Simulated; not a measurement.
**What settings do to one calculation: Al started at a second open point in corundum Al2O3, 61 atoms, charge 0**

unnamed code (PAW, plane waves), atoms fixed. The base input:

```yaml
crystal:
  lattice:
    - [9.547862, 0.000000, 0.000000]
    - [-2.386966, 4.134346, 0.000000]
    - [0.000000, 0.000000, 13.013576]
  atoms:
    - { symbol: Al, position: [0.325476, 0.322724, 0.187282] }
    - { symbol: Al, position: [0.829725, 0.326019, 0.187554] }
    - { symbol: Al, position: [0.168889, 0.674977, 0.017748] }
    - { symbol: Al, position: [0.670849, 0.670024, 0.018048] }
    - { symbol: Al, position: [0.166619, 0.665272, 0.314634] }
    - { symbol: Al, position: [0.664513, 0.656618, 0.313836] }
    - { symbol: Al, position: [0.165666, 0.666324, 0.518439] }
    - { symbol: Al, position: [0.664103, 0.664265, 0.522708] }
    - { symbol: Al, position: [0.999985, 0.998883, 0.351904] }
    - { symbol: Al, position: [0.501226, 0.996649, 0.349481] }
    - { symbol: Al, position: [0.999388, 0.004111, 0.147484] }
    - { symbol: Al, position: [0.497738, 0.998481, 0.148622] }
    - { symbol: Al, position: [0.999174, 0.994539, 0.646618] }
    - { symbol: Al, position: [0.499341, 0.001474, 0.647965] }
    - { symbol: Al, position: [0.001416, 0.005712, 0.852021] }
    - { symbol: Al, position: [0.500687, 0.003453, 0.852372] }
    - { symbol: Al, position: [0.334402, 0.332676, 0.684610] }
    - { symbol: Al, position: [0.833654, 0.329910, 0.684870] }
    - { symbol: Al, position: [0.337133, 0.327472, 0.480964], spin: 0.167 }
    - { symbol: Al, position: [0.834968, 0.332169, 0.481301] }
    - { symbol: Al, position: [0.329298, 0.331791, 0.982351] }
    - { symbol: Al, position: [0.832829, 0.334920, 0.981867] }
    - { symbol: Al, position: [0.170781, 0.671461, 0.814913] }
    - { symbol: Al, position: [0.669903, 0.677521, 0.816087] }
    - { symbol: Al, position: [0.413066, 0.646539, 0.500374], spin: 0.167 }
    - { symbol: O, position: [0.152675, 0.995067, 0.251551] }
    - { symbol: O, position: [0.654379, 0.004816, 0.250738] }
    - { symbol: O, position: [0.333783, 0.028431, 0.081709] }
    - { symbol: O, position: [0.835126, 0.022915, 0.082834] }
    - { symbol: O, position: [0.001924, 0.307359, 0.250701] }
    - { symbol: O, position: [0.501252, 0.314081, 0.250353] }
    - { symbol: O, position: [0.348204, 0.694073, 0.251224] }
    - { symbol: O, position: [0.846635, 0.691344, 0.251218] }
    - { symbol: O, position: [0.177016, 0.328782, 0.081931] }
    - { symbol: O, position: [0.678854, 0.334655, 0.084003] }
    - { symbol: O, position: [0.178838, 0.021051, 0.583299] }
    - { symbol: O, position: [0.679512, 0.024473, 0.582863] }
    - { symbol: O, position: [0.172007, 0.361026, 0.418300], spin: 0.167 }
    - { symbol: O, position: [0.664313, 0.359278, 0.415626] }
    - { symbol: O, position: [0.014064, 0.667275, 0.415389] }
    - { symbol: O, position: [0.514404, 0.667088, 0.417068], spin: 0.167 }
    - { symbol: O, position: [0.012830, 0.359729, 0.915983] }
    - { symbol: O, position: [0.512780, 0.359665, 0.917588] }
    - { symbol: O, position: [0.999672, 0.690528, 0.752464] }
    - { symbol: O, position: [0.502400, 0.697907, 0.749655] }
    - { symbol: O, position: [0.487002, 0.643289, 0.084250] }
    - { symbol: O, position: [0.985465, 0.637496, 0.084315] }
    - { symbol: O, position: [0.486908, 0.331900, 0.583576], spin: 0.167 }
    - { symbol: O, position: [0.988513, 0.333215, 0.583267] }
    - { symbol: O, position: [0.332510, 0.642791, 0.586505], spin: 0.167 }
    - { symbol: O, position: [0.835381, 0.636999, 0.581793] }
    - { symbol: O, position: [0.315639, 0.969913, 0.417921] }
    - { symbol: O, position: [0.820522, 0.969822, 0.419163] }
    - { symbol: O, position: [0.316993, 0.663657, 0.915471] }
    - { symbol: O, position: [0.817562, 0.666505, 0.914606] }
    - { symbol: O, position: [0.342929, 0.000730, 0.748373] }
    - { symbol: O, position: [0.843291, 0.994772, 0.748799] }
    - { symbol: O, position: [0.156807, 0.306604, 0.747528] }
    - { symbol: O, position: [0.653537, 0.318433, 0.748857] }
    - { symbol: O, position: [0.164840, 0.975712, 0.914816] }
    - { symbol: O, position: [0.667430, 0.976035, 0.918150] }
  symmetry: { detect: false }
kpoints:
  mp_grid: { grid: [1, 1, 1], shift: [0.25, 0.25, 0.25] }
hamiltonian:
  xc: pbesol
magnetization:
  spin_polarized: true
scf:
  occupations: { method: fermi_dirac, width: 0.01 }
output:
  forces: true
  eigenvalues: true
  stress: true
  populations: true
  eigenstates: { kpoints: [[0.25, 0.25, 0.25]], e_range: [-6.0, 6.0], localisation: true }
```

Command:

```sh
dft run in.yaml --threads 2 --pin off --max-ram 30400MiB --runs-dir r --events-out ev --progress --plain --backend cuda --devices 0, --max-vram 18GiB
```

It converged in 18 iterations and 30 s of wall time on one NVIDIA H100 with 2 processor threads, on a host shared with other runs; peak host memory 1.3 GiB; largest force component 47.17 eV/Å, pressure 21.35 GPa. The cutoff was the default, 420 eV. The base isn't a converged reference: it has few k points, and its atoms are unrelaxed, some of them close together, so close that their PAW spheres overlap, which can drive the changes below. Each run below changes the keys shown and caps the iterations.

```tsv
run	changed	ending	iterations	free energy less the base (meV per atom)	rms change of forces (eV/Å)	change of pressure (GPa)	wall time (s, shared host)
1	xc rpbe, n_extra_bands 0, max_iter 14	refused	–	–	–	–	–
2	xc_grid 3 (2 is the default), max_iter 80	converged	18	0.0	0.000	0.00	28 GPU
3	dr2_threshold 1e-05, max_iter 90	converged	15	0.0	0.000	0.00	30 GPU
4	initial_magnetization 2, width 0.2 eV, max_iter 100	converged	23	-5.8	0.200	0.03	40 GPU
5	max_iter 60, k points a 2×2×2 mesh centred on Γ	converged	21	2.9	0.445	0.34	47 GPU
6	max_iter 2	not converged	–	–	–	–	–
7	width 0.2 eV, max_iter 6, xc_grid 3 (2 is the default)	not converged	–	–	–	–	–
8	xc_grid 1 (2 is the default), dispersion d3bjatm, max_iter 50	converged	18	other zero	0.004	-3.20	45 GPU
9	width 2.0 eV, max_iter 6	not converged	–	–	–	–	–
10	dispersion d3bj, max_iter 50, total_charge 6	converged	37	other zero	2.292	-0.04	37 GPU
```

«Other zero»: another functional, charge or dispersion term moves the zero of energy, so the difference says nothing of accuracy.

Which changes leave the result alone, and which of the same physical model moves the forces most?

The forces move by under 0.002 eV/Å in runs 2, 3. Run 5 (max_iter 60, k points a 2×2×2 mesh centred on Γ) moves them most among the runs with the same functional, charge and dispersion term, by 0.445 eV/Å.

Why did some runs give no result?

- run 1: inconsistent input (scf.n_extra_bands): n_bands = 146 cannot host the net starting moment |Σ_I m_I| = 1.0020 μB: with N_el = 291 the majority spin channel must hold (N_el + |M|)/2 = 146.0010 electrons at no more than one per band — at least 147 bands (146 …
- run 6: did not converge after 2 iterations: dr2 = 2.19e1 (threshold 1.00e-7), under the density mixer `msr1`, which `scf.mixing.algorithm: auto` chose by the deck's other keys (type `scf.mixing.algorithm: msr1` to keep it);
- run 7: did not converge after 6 iterations: dr2 = 5.95e-3 (threshold 1.00e-7), under the density mixer `msr1`, which `scf.mixing.algorithm: auto` chose by the deck's other keys (type `scf.mixing.algorithm: msr1` to keep it);
- run 9: did not converge after 6 iterations: dr2 = 1.06e-1 (threshold 1.00e-7), under the density mixer `msr1`, which `scf.mixing.algorithm: auto` chose by the deck's other keys (type `scf.mixing.algorithm: msr1` to keep it);
